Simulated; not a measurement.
This cell of SnSb (rock salt) is off equilibrium:

```yaml
crystal:
  lattice:
    - [0.00000, 6.03915, 6.03915]
    - [3.01957, 0.00000, 3.01957]
    - [3.01957, 3.01957, 0.00000]
  atoms:
    - { symbol: Sn, position: [0.26291, 0.49140, 0.49140] }
    - { symbol: Sn, position: [0.73709, 0.50860, 0.50860] }
    - { symbol: Sb, position: [0.00000, 0.00000, 0.00000] }
    - { symbol: Sb, position: [0.50000, 0.00000, 0.00000] }
```

Calculation: LDA (plane waves to 420 eV, PAW, scalar-relativistic). k mesh 13×13×13 (Γ-centred), Fermi-Dirac smearing 0.05 eV. Compression counts positive. With partly filled bands, energies and forces of such displacements shift with the k mesh and the smearing. SnSb was relaxed with its symmetry unable to fall. Spin-orbit coupling is left out, though Sb is heavy.

### Question
Predict the force on every atom, in eV/Å.

### Answer
```tsv
atom	Fx	Fy	Fz
Sn1	0.393	-0.393	-0.393
Sn2	-0.393	0.393	0.393
Sb3	0.000	0.000	0.000
Sb4	0.000	0.000	0.000
```

(For displaced atoms, the force is minus the slope of the energy, and its curvature is a force constant, which sets phonon frequencies.)
